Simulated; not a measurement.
AlV2C:
```cif
data_C2Al2V4
_chemical_formula_sum 'Al2 V4 C2'
_space_group_name_H-M_alt 'P63/mmc'
_space_group_IT_number 194
_space_group_name_Hall '-P 6c 2c'
_cell_length_a 2.87895
_cell_length_b 2.87895
_cell_length_c 13.02191
_cell_angle_alpha 90.000
_cell_angle_beta 90.000
_cell_angle_gamma 120.000
loop_
_atom_site_label
_atom_site_type_symbol
_atom_site_symmetry_multiplicity
_atom_site_Wyckoff_symbol
_atom_site_fract_x
_atom_site_fract_y
_atom_site_fract_z
_atom_site_occupancy
Al1 Al 2 c 0.33333 0.66667 0.25000 1
V1 V 4 f 0.66667 0.33333 0.08512 1
C1 C 2 a 0.00000 0.00000 0.00000 1
```

Relaxed with PBEsol.

### Question
Decompose the optical modes at the zone centre into irreducible representations, and say which are infrared and Raman allowed.

### Answer
Point group 6/mmm: Γ_opt = A1g + 2A2u + 2B1g + 2B2u + E1g + 2E1u + 2E2g + 2E2u. Infrared: A2u, E1u. Raman: A1g, E1g, E2g.

### Question
Assign frequencies (DFPT, PBEsol in a plane-wave PAW code).

### Answer
E2u 110, E2g 162, B2u 165, E1u 195, B1g 267, E2g 268, E1g 268, A2u 354, A1g 366, B1g 394, A2u 689, B2u 689, E1u 723, E2u 723 cm⁻¹.

Subscripts of B labels follow the axes of the standard setting.

Space group P6_3/mmc. Symmetry was held in the PBEsol relaxation. No spin polarisation was allowed. As this level gives no gap, phonon frequencies hold no LO–TO term and depend on the k-mesh and smearing (Fermi–Dirac, 0.1 eV here).

Potentials: the earlier of the program's two PAW sets. The files were generated under PBE; for other functionals the program regenerates the frozen cores, and for LDA and PBEsol the local potential too.
